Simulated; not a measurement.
The cell below belongs to a search over invented structures; it isn't taken from experiment.

Input and command of a plane-wave DFT calculation:

```yaml
crystal:
  lattice:
    - [4.05033258, 0.0, 0.0]
    - [0.0, 4.05033258, 0.0]
    - [0.0, 0.0, 4.58540015]
  atoms:
    - { symbol: Sm, position: [0.5, 0.5, 0.0] }
    - { symbol: B, position: [0.0, 0.0, 0.0] }
    - { symbol: Rh, position: [0.0, 0.0, 0.69602799] }
    - { symbol: Rh, position: [0.0, 0.0, 0.30397201] }
    - { symbol: Rh, position: [0.5, 0.5, 0.5] }
basis:
  ecutwfc: 690
kpoints:
  mp_grid: { grid: [4, 4, 4] }
hamiltonian:
  xc: pbe
  pseudopotentials:
    kind: paw
    paw: { Sm: "pseudopotentials/pbe/nc/lanthanide_3plus/Sm.nc.paw" }
scf:
  occupations: { method: gaussian, width: 0.2 }
  lower_state_search: "off"
output:
  forces: true
  stress: true
  eigenvalues: true
relax:
  adjacent_minimum: "off"
  f_tol: 0.08
  max_steps: 16
  cell: { stress_tol: 0.8 }
```

```bash
dft run input.yaml --threads 1 --pin off --max-ram 2816MiB --backend cpu --events-out ev --progress --plain --runs-dir out
```

Processor: AMD EPYC 7R43 64-Core Processor (Zen 3), 1 thread, on a host shared with other jobs.

Task: How long does it run, and how much memory does it take?

Result: About 80 s, peak memory 0.46 GiB. It solves 39 bands at 18 k points (after reduction by symmetry) with about 3411 plane waves (on the last cell), in 91 SCF iterations over 13 ionic steps.

With its 4f electrons in the core of a norm-conserving potential, the lanthanide is trivalent by construction, without f bands, f moments or other valences.
